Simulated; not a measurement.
LiF:
```
LiF
1.0
    0.00000     2.00516     2.00516
    2.00516     0.00000     2.00516
    2.00516     2.00516     0.00000
Li F
1 1
Direct
  0.00000   0.00000   0.00000
  0.50000   0.50000   0.50000
```

Relaxed with HSE06. Special points in fractions of this cell's reciprocal vectors: Γ (0.000, 0.000, 0.000); X (0.500, 0.000, 0.500); U (0.625, 0.250, 0.625); K (0.375, 0.375, 0.750); L (0.500, 0.500, 0.500); W (0.500, 0.250, 0.750).

List the band energies nearest the valence-band maximum at these points for HSE06 in a plane-wave PAW code.

In eV from the valence-band maximum; the three levels within 8.9 eV below and at most the lowest one above; … stands for higher levels left out; points with the same levels are listed once.

```
k              below    above
-  -----------------  -------
Γ     0.00 0.00 0.00  11.53 …
X  -3.18 -1.07 -1.07  17.56 …
U  -2.64 -1.67 -0.79  17.03 …
L  -2.70 -0.25 -0.25  13.21 …
W  -2.20 -2.20 -0.86        …
```

Space group Fm-3m (rock salt). Symmetry was held in the HSE06 relaxation. The hybrid was solved on a 9×9×9 mesh, the path and, where they were found, the r²SCAN edge points; its band edges are the extreme levels among these.

Potentials: the earlier of the program's two PAW sets. The files were generated under PBE; for other functionals the program regenerates the frozen cores, and for LDA and PBEsol the local potential too.
